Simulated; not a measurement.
A relaxed cell of IrRu3 is given with its symmetry left out. The cell was found from a structure generator's guess, not taken from experiment.

These are results of DFT PBE, scalar-relativistic, plane waves, PAW, not measurements. Cutoff 420 eV, Γ-centred mesh, Gaussian smearing, no spin polarisation.

```cif
data_structure
_symmetry_space_group_name_H-M 'P 1'
_symmetry_Int_Tables_number 1
_cell_length_a 4.6827
_cell_length_b 4.6827
_cell_length_c 4.6827
_cell_angle_alpha 131.808
_cell_angle_beta 131.808
_cell_angle_gamma 70.533
_cell_volume 55.90
loop_
_atom_site_label
_atom_site_type_symbol
_atom_site_fract_x
_atom_site_fract_y
_atom_site_fract_z
_atom_site_occupancy
Ru1 Ru 0.75000 0.25000 0.50000 1
Ru2 Ru 0.25000 0.75000 0.50000 1
Ru3 Ru 0.00000 0.00000 0.00000 1
Ir1 Ir 0.50000 0.50000 0.00000 1
```

The zero of energy is the elements' standard structures at the same level; no fitted shifts are applied.

(1) Find its symmetry and describe it.

(2) What is its formation energy per atom?

(3) Is it a metal?

Answers

(1) I4/mmm (No. 139), the TiAl3 (D0_22) type. Conventional cell: a = 3.824 Å, c = 7.647 Å. Ru on a site of symmetry -4m2 has 4 Ir at 2.70 Å and 8 Ru at 2.70 Å; around Ru on a site of symmetry 4/mmm lie 8 Ru at 2.70 Å and 4 Ir at 2.70 Å; Ir is surrounded by 12 Ru at 2.70 Å.

(2) +0.03 eV/atom. The formation energy is too near zero to say whether this cell lies below the elements.

(3) Yes, bands cross the Fermi level on the 18×18×18 mesh.

The last run used an 18×18×18 mesh for its 4-atom cell and Gaussian smearing of 0.10 eV. For metals, differences of a few meV/atom aren't resolved. These runs have no spin–orbit coupling, which can matter for Ir. A later test with randomly moved atoms came back to the same energy, though modes that don't fit the test's cell weren't probed.

Wall time of the runs with 4 atoms in the input, where recorded: PBE single point (2 runs), 2.7 to 14 s each; PBE cell relaxation, 99 s. They ran on one thread of Arm Neoverse V2. Launch command: `dft run input.yaml --threads 1 --pin off --max-ram 3072MiB --backend cpu --events-out ev --progress --plain --runs-dir out`. This isn't a like-for-like benchmark. The hosts were shared, so the times are rough. The program was a development build.
